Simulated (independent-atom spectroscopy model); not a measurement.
Ion backscattering of NiO

Material: NiO, density 6.67 g/cm³ (nominal value). Calculated for a thin film: kinematic factor at the mean atomic weight, Rutherford cross section in the laboratory frame with L'Ecuyer screening, area = atoms × cross section. Energy loss, isotope splitting and nuclear resonances are left out, resolution is ideal, and atoms about as light as the ion give no peak.

Conditions: 2 MeV ⁴He ions, scattering angle 170°.

| energy (keV) | assignment | relative intensity | kinematic factor | cross section (b/sr) |
| --- | --- | --- | --- | --- |
| 725 | O | 7.3 | 0.3625 | 0.0741 |
| 1525 | Ni | 100.0 | 0.7625 | 1.02 |

Question: How do the shares of the listed intensity compare with the atomic fractions?

Answer: Ni: 93.2 % of the intensity, 50.0 % of the atoms; O: 6.8 % of the intensity, 50.0 % of the atoms. The Rutherford cross section grows roughly as Z².
